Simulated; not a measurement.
GaN:
```cif
data_GaN
_chemical_formula_sum 'Ga1 N1'
_space_group_name_H-M_alt 'P 1'
_space_group_IT_number 1
_cell_length_a 2.98208
_cell_length_b 2.98208
_cell_length_c 2.98208
_cell_angle_alpha 60.000
_cell_angle_beta 60.000
_cell_angle_gamma 60.000
loop_
_space_group_symop_operation_xyz
  'x, y, z'
loop_
_atom_site_label
_atom_site_type_symbol
_atom_site_fract_x
_atom_site_fract_y
_atom_site_fract_z
_atom_site_occupancy
Ga1 Ga 0.00000 0.00000 0.00000 1
N1 N 0.50000 0.50000 0.50000 1
```

Relaxed with r²SCAN.

Question: Decompose the optical modes at the zone centre into irreducible representations, and say which are infrared and Raman allowed.

Answer: Point group m-3m: Γ_opt = T1u. Infrared: T1u. Raman: none.

Question: Assign frequencies (DFPT, r²SCAN in a plane-wave PAW code; without the LO–TO term).

Answer: T1u 252 cm⁻¹.

Space group Fm-3m (rock salt). This is a known high-pressure phase of the composition, computed here at zero pressure and temperature. Symmetry was held in the r²SCAN relaxation; phonons on a q-mesh show no instability.

Potentials: the earlier of the program's two PAW sets.
